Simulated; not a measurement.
CdCl2-type PaS2

Level of theory: DFT, PBE, scalar-relativistic, collinear spin; plane waves to 420 eV with PAW datasets, 10×10×10 k-mesh, Gaussian smearing of 0.05 eV. The datasets are the program's generated set soft_2.

```cif
data_structure
_symmetry_space_group_name_H-M 'R-3m:H'
_symmetry_Int_Tables_number 166
_cell_length_a 4.0599
_cell_length_b 4.0599
_cell_length_c 20.3372
_cell_angle_alpha 90.000
_cell_angle_beta 90.000
_cell_angle_gamma 120.000
_cell_volume 290.31
loop_
_atom_site_label
_atom_site_type_symbol
_atom_site_symmetry_multiplicity
_atom_site_Wyckoff_symbol
_atom_site_fract_x
_atom_site_fract_y
_atom_site_fract_z
_atom_site_occupancy
Pa1 Pa 3 a 0.00000 0.00000 0.00000 1
S1 S 6 c 0.33333 0.66667 0.93134 1
```

This is a trial structure made by placing the elements on a prototype's sites, so it needn't be the stable form.

Magnetic state: ferromagnetic, site spin moments Pa 0.77 μB.

The pressure at this geometry is 0.0 GPa.

Problem. Which orbitals carry the states at the Fermi level, and how many states are there?

Solution. Within 0.1 eV of it: Pa 5f 89 % (shares among the projected shells). The density of states at the Fermi level is about 5.1 states/eV per cell, averaged over 0.3 eV.

Density of states (tetrahedra, averaged over 0.4 eV; states/eV per cell of 3 atoms; energy in eV from the Fermi level; projections on Löwdin-orthogonalised atomic orbitals, summed over sites):

```csv
E,total,S 3p,Pa 5f up,Pa 5f down,Pa 6d up,Pa 6d down
-5.25,0.7,0.4,0.0,0.0,0.1,0.1
-4.85,2.6,1.6,0.0,0.0,0.3,0.2
-4.45,3.7,2.4,0.0,0.0,0.5,0.5
-4.05,5.6,3.8,0.1,0.1,0.7,0.7
-3.65,2.5,1.8,0.1,0.0,0.2,0.2
-3.25,5.3,3.9,0.3,0.2,0.4,0.3
-2.85,6.7,5.1,0.5,0.5,0.2,0.2
-2.45,2.9,2.3,0.2,0.3,0.0,0.0
-2.05,0.0,0.0,0.0,0.0,0.0,0.0
-1.65,0.0,0.0,0.0,0.0,0.0,0.0
-1.25,0.0,0.0,0.0,0.0,0.0,0.0
-0.85,0.0,0.0,0.0,0.0,0.0,0.0
-0.45,0.0,0.0,0.0,0.0,0.0,0.0
-0.05,4.4,0.1,3.8,0.0,0.4,0.0
0.35,10.7,0.3,5.9,3.3,0.4,0.6
0.75,9.8,0.3,2.9,5.5,0.4,0.4
1.15,7.0,0.6,1.7,3.8,0.3,0.4
1.55,4.1,0.6,0.9,1.7,0.4,0.3
1.95,2.7,0.5,0.3,0.9,0.5,0.4
2.35,1.8,0.3,0.2,0.4,0.4,0.5
2.75,1.4,0.3,0.1,0.1,0.4,0.2
3.15,2.9,0.6,0.1,0.2,1.2,0.5
3.55,4.0,0.5,0.1,0.2,1.5,1.3
3.95,2.2,0.2,0.0,0.1,0.1,1.2
4.35,0.9,0.1,0.0,0.0,0.1,0.2
4.75,1.5,0.2,0.0,0.0,0.3,0.2
5.15,3.2,0.6,0.0,0.0,0.6,0.6
5.55,2.6,0.5,0.0,0.0,0.4,0.5
5.95,2.4,0.4,0.0,0.0,0.3,0.4
```

Formal charges Pa⁴⁺, S²⁻ leave Pa⁴⁺ with an open 5f¹ shell. Nothing in this functional splits the part-filled shell enough, so f states lie at the Fermi level.

Hund's first rule gives Pa⁴⁺ with 1 f electron 1 unpaired spin, a spin moment of 1 μB; the run has 0.77 μB on Pa (atomic spheres) and 1.81 f electrons on orthogonalised orbitals. The cell's whole moment is 1.00 μB for each Pa, so the spin is fully polarised, and the shortfall is spin outside the integration region. Without spin–orbit coupling the orbital moment, which opposes the spin in such a shell (free ion: L = 3 beside 2S = 1), is missing, so this isn't the moment that neutrons would see.

Without a U or exact exchange the f states pile up at the Fermi level, so the metal found here may be the functional's error. Scalar-relativistic only: spin–orbit splittings of the heavy atoms' levels are missing. The run wasn't fully tested for a lower electronic state. Site moments are of spin, integrated over atomic spheres. The structure is built of weakly bound layers, and this functional has no dispersion term, so their spacing and all that hangs on it (volume, the soft elastic constants, low modes, dielectric constants) are poorly given.

Cost: the run behind this (3 atoms in its input, 3 SCF iterations) took 2.3 min of wall time on 2 threads (processor not recorded). The program was a development build.
